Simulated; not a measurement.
VBiO$_{4}$:
```cif
data_Bi4O16V4
_chemical_formula_sum 'V4 Bi4 O16'
_space_group_name_H-M_alt 'I41/amd :1'
_space_group_IT_number 141
_space_group_name_Hall 'I 4bw 2bw -1bw'
_cell_length_a 7.30338
_cell_length_b 7.30338
_cell_length_c 6.44153
_cell_angle_alpha 90.000
_cell_angle_beta 90.000
_cell_angle_gamma 90.000
loop_
_atom_site_label
_atom_site_type_symbol
_atom_site_symmetry_multiplicity
_atom_site_Wyckoff_symbol
_atom_site_fract_x
_atom_site_fract_y
_atom_site_fract_z
_atom_site_occupancy
V1 V 4 b 0.00000 0.00000 0.50000 1
Bi1 Bi 4 a 0.00000 0.00000 0.00000 1
O1 O 16 h 0.31894 0.00000 0.08090 1
```
(The calculation used a cell of 12 atoms; values per cell refer to that cell.)

Relaxed at zero pressure with the unnamed program at the r²SCAN level (PAW).

### Question
The volume is raised by 9 % and shape and atoms relax at that volume. What pressure results, and how do the axes share the change?

### Answer
-7.7 GPa; a 4.1 %, b 4.1 %, c 0.6 %; the energy rises by 35 meV/atom.

### Question
The gap sampled on the k-mesh is 2.87 eV before. And after?

### Answer
3.32 eV.

### Question
Give the new structure.

### Answer

Space group I4₁/amd, origin choice 1 (No. 141); a = b = 7.6004 Å, c = 6.4832 Å, α = β = γ = 90.00°

```csv
atom,site,symmetry,x,y,z
V,4b,-4m2,0.0000,0.0000,0.5000
Bi,4a,-4m2,0.0000,0.0000,0.0000
O,16h,.m.,0.3247,0.0000,0.0802
```

The phase is kept; no other phase was compared at this pressure.

Space group I4_1/amd. The workflow started from a Materials Project entry (that database holds measured and hypothetical structures alike); the Crystallography Open Database files this formula in space group No. 141, but the cells were not matched. It is the zircon-type form, not the phase usual at ambient conditions (monoclinic clinobisvanite, a distorted scheelite). Symmetry was held in the r²SCAN relaxation; whether a distortion lowers the energy is not shown. The run is not spin-polarised. No Hubbard U is applied. Scalar-relativistic: spin–orbit coupling is off unless named, which matters more the heavier the elements.

Potentials: the later of the program's two PAW sets.
